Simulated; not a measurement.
Monolayer HfP4Si2 (MA2Z4 (octahedral core, outer Z over the far inner Z)-type, P-3m1 in the vacuum cell, 7 atoms) under equal strain ε along x and y, atoms relaxed, DFT-PBE with PAW potentials. Strained cells keep size and symmetry, so buckling is not allowed; words on stability below refer to the unstrained layer.

```json
[
 {"ε (%)": "-4", "tension xx (N/m)": "-9.35"},
 {"ε (%)": "-2", "tension xx (N/m)": "-4.40"},
 {"ε (%)": "0", "tension xx (N/m)": "-0.01"},
 {"ε (%)": "2", "tension xx (N/m)": "3.98"},
 {"ε (%)": "4", "tension xx (N/m)": "?"}
]
```

**Question.** Fit the shown tensions and predict the withheld one.

**Answer.** A parabola gives σ = 0.01 + 209.9ε + (-600)ε² N/m, whose slope estimates C11 + C12. At ε = 0.04 that is 7.45 N/m. The run itself gave 7.40 N/m.

The layer was typed in or built on a layer type; whether it exists free-standing was not checked. Symmetry was held in the PBE relaxation; its stability against distortions is not shown here. No spin polarisation was allowed. Spin–orbit coupling is left out wherever it is not named.

Potentials: the later of the program's two PAW sets.
